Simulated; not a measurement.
# Data sheet: AlTi3S6 (DFT)

AlTi₃S₆:
```
CELL_PARAMETERS angstrom
      5.78586     0.00000     0.00000
     -2.89293     5.01070     0.00000
      0.00000     0.00000     5.73331
ATOMIC_POSITIONS crystal
  S  0.33722 0.00000 0.73949
  S  0.66278 0.66278 0.73949
  S  0.00000 0.33722 0.73949
  Ti 0.00000 0.00000 0.00000
  Ti 0.33333 0.66667 0.00000
  Ti 0.66667 0.33333 0.00000
  S  0.33722 0.33722 0.26051
  S  0.66278 0.00000 0.26051
  S  0.00000 0.66278 0.26051
  Al 0.00000 0.00000 0.50000
```

Space group P-31m (No. 162); conventional cell a = b = 5.7859 Å, c = 5.7333 Å, α = β = 90.00°, γ = 120.00°.

Method: plane-wave PAW PBE+D3(BJ). Structure relaxed to zero pressure with the same functional. Other levels are named where they apply.

Cell and energy:

```json
{
 "volume_per_atom": "16.62 Å³",
 "density": "3.63 g/cm³",
 "Formation energy from the elements (no fitted shifts)": "-1.37 eV/atom"
}
```

Electronic structure:

```json
{
  "electronic_character": "metallic (no gap)",
  "Density of states at the Fermi level": "0.58 states/eV per atom (mean over ±0.08 eV)"
}
```

Mechanics:

```json
{
  "Bulk modulus (Birch–Murnaghan fit)": "85.1 GPa",
  "Pressure derivative B′": "4.6",
  "Elastic constants (relaxed ions, GPa)": "C11 = 176, C12 = 44.2, C13 = 46.5, C14 = 0.0, C33 = 148, C44 = 59.7",
  "mechanical_stability": "stable (all eigenvalues of C positive)",
  "hill_bulk_and_shear_moduli": "85.8 and 59.8 GPa",
  "Young's modulus": "145 GPa",
  "Poisson's ratio": "0.22",
  "debye_temperature_from_the_elastic_constants": "524 K"
}
```

Phonons:

```json
{
  "highest_zone_centre_frequency": "411 cm⁻¹",
  "zone_centre_stability": "no imaginary mode at Γ"
}
```

Charges:

```json
{
  "bader_charges": "S -1.18, Ti +1.57 to +1.60, Al +2.29 e"
}
```

The cell is a constructed one: a structure type filled with these elements; neither database checked (COD, Materials Project) lists it. Whether it is the stable phase at ambient conditions was not checked. The PBE+D3(BJ) relaxation kept the symmetry of its start. No spin polarisation was allowed. With an odd number of electrons in the cell and no spin polarisation, the count alone makes it a metal. As this level gives no gap, shear constants depend on the k-mesh and smearing (Fermi–Dirac, 0.1 eV here). As this level gives no gap, phonon frequencies hold no LO–TO term and depend on the k-mesh and smearing (Fermi–Dirac, 0.1 eV here). The references are the lowest solids computed at this level, not always the standard phases.

Potentials: the later of the program's two PAW sets.
